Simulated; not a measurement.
Consider the following.

Al3SiCN3:
Space group P3m1 (No. 156); a = 3.126 Å, b = 3.126 Å, c = 9.986 Å, α = 90.00°, β = 90.00°, γ = 120.00°

```
atom  site  symmetry       x       y       z
----  ----  --------  ------  ------  ------
Al      1c       3m.  0.6667  0.3333  0.9994
N       1c       3m.  0.6667  0.3333  0.1950
Al      1a       3m.  0.0000  0.0000  0.2453
N       1a       3m.  0.0000  0.0000  0.4405
Al      1c       3m.  0.6667  0.3333  0.4905
N       1c       3m.  0.6667  0.3333  0.6875
Si      1a       3m.  0.0000  0.0000  0.7616
C       1a       3m.  0.0000  0.0000  0.9346
```

This is the PBEsol-relaxed structure.

All from DFT-PBEsol with PAW potentials, unless another level is named. Predict the Born charges (a third of the trace).

Al +2.40 to +2.75, N -2.73 to -2.71, Si +2.97, C -2.65 e.

Predict the static dielectric constant ε0 (ions relaxed, cell fixed).

10.8 (xx = yy), 11.7 (zz).

Next, the electronic dielectric constant ε∞ (DFPT)?

5.45 (xx = yy), 5.66 (zz).

The start of the workflow was typed in or built on a structure type; neither database checked (COD, Materials Project) lists it. Whether it is the stable phase at ambient conditions was not checked. The cell was relaxed with PBEsol under the symmetry of its start; whether a distortion lowers the energy is not shown.

Potentials: the earlier of the program's two PAW sets. The files were generated under PBE; for other functionals the program regenerates the frozen cores, and for LDA and PBEsol the local potential too.
